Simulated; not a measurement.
AgI (zinc blende, F-43m) at seven volumes, plane-wave PAW HSE06, scaled uniformly. One row is withheld.

```tsv
V (Å³/atom)	P (GPa)	gap on the k-mesh (eV)
32.975	3.18	2.49
34.062	?	?
35.149	0.88	2.50
36.236	0.02	2.51
37.323	-0.69	2.51
38.410	-1.28	2.52
39.498	-1.77	2.52
```

Question: Fit the shown pressures and predict the withheld one.

Answer: P = (3/2)B₀(x^(7/2) − x^(5/2))[1 + (3/4)(B′ − 4)(x − 1)] with x = (V₀/V)^(2/3). Least squares on the six rows gives V₀ = 36.265 Å³/atom, B₀ = 26.0 GPa, B′ = 5.31. At V = 34.062, x = 1.0427 and P = 1.92 GPa. The run itself gave 1.92 GPa.

The HSE06 relaxation kept the symmetry of its start. The run is not spin-polarised. Spin–orbit coupling is left out wherever it is not named.

Potentials: the later of the program's two PAW sets.
